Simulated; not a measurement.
CoPtO₂ in space group R-3m (No. 166; Co on 3b, Pt on 3a, O on 6c) is relaxed with DFT-PBE with PAW potentials. What lattice parameters of the conventional cell result?

a = 2.854 Å, c = 17.901 Å.

Give the free coordinates with the occupied sites.

In one choice of origin and axes:

| atom | site | symmetry | x | y | z |
|---|---|---|---|---|---|
| Co | 3b | -3m | 0.0000 | 0.0000 | 0.5000 |
| Pt | 3a | -3m | 0.0000 | 0.0000 | 0.0000 |
| O | 6c | 3m | 0.0000 | 0.0000 | 0.1123 |

Is it a metal or does it have a gap at this level?

No gap at this level.

Symmetry was held in the PBE relaxation. No spin polarisation was allowed. No Hubbard U is applied. Without spin polarisation and U, an open-shell compound can come out a false metal. Scalar-relativistic: spin–orbit coupling is off unless named, which matters more the heavier the elements.

Potentials: the later of the program's two PAW sets.
